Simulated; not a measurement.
The cell whose phonons are given is a generated cell of Bi: the first start was made by placing the elements on the sites of a structure type, and the end was not matched to a known phase here, so it may be hypothetical. Known forms of Bi include space group No. 166.

Phonons of a relaxed structure of Bi by density-functional perturbation theory (low response-accuracy setting, no LO–TO term) at Γ and zone-boundary points with q components 0 or ½ of the primitive reciprocal vectors. Calculation: PBEsol (plane waves to 420 eV, PAW, scalar-relativistic). Γ-centred k-mesh 16×16×16, Fermi–Dirac smearing 0.05 eV. The values are rounded to 5 cm⁻¹; in metals and narrow-gap cells they move by 10 % and more with mesh and smearing.

```
CELL_PARAMETERS angstrom
      0.00000     2.47161     2.47161
      2.47161     0.00000     2.47161
      2.47161     2.47161     0.00000
ATOMIC_POSITIONS crystal
  Bi 0.00000 0.00000 0.00000
```

Space group Fm-3m (No. 225), fcc (Cu type).

Task: Are there soft modes? Where, and how strong?

Result: It is dynamically unstable: imaginary modes at L (½, 0, 0) (20i cm⁻¹).

Task: Give the phonon wavenumbers.

Result: 
```json
[
 {"q": "Γ", "wavenumbers (cm⁻¹; i marks imaginary)": "0 (×3)"},
 {"q": "L (½, 0, 0)", "wavenumbers (cm⁻¹; i marks imaginary)": "20i (×2), 50"},
 {"q": "X (½, ½, 0)", "wavenumbers (cm⁻¹; i marks imaginary)": "20 (×2), 55"}
]
```

Task: The atoms are displaced along the most unstable mode at L (½, 0, 0) (one member of a degenerate set) (largest move 0.15 Å) and cell and atoms are relaxed. What results?

Result: The pattern moves Bi by 1.00 (largest amplitude of each element, relative to the largest of all) and lowers the symmetry to P-1 (No. 2) in a cell of 2 atoms. On relaxation it does not go back: it reaches Cmcm (No. 63), 0.12 eV/atom below the parent; volume +9.8 %.

Space group Cmcm (No. 63); a = 4.6453 Å, b = 4.4960 Å, c = 6.3478 Å, α = β = γ = 90.00°

| atom | site | symmetry | x | y | z |
|---|---|---|---|---|---|
| Bi | 4c | m2m | 0.0000 | 0.0645 | 0.7500 |
(The calculation used a cell of 2 atoms; values per cell refer to that cell.)

No spin polarisation in the result.
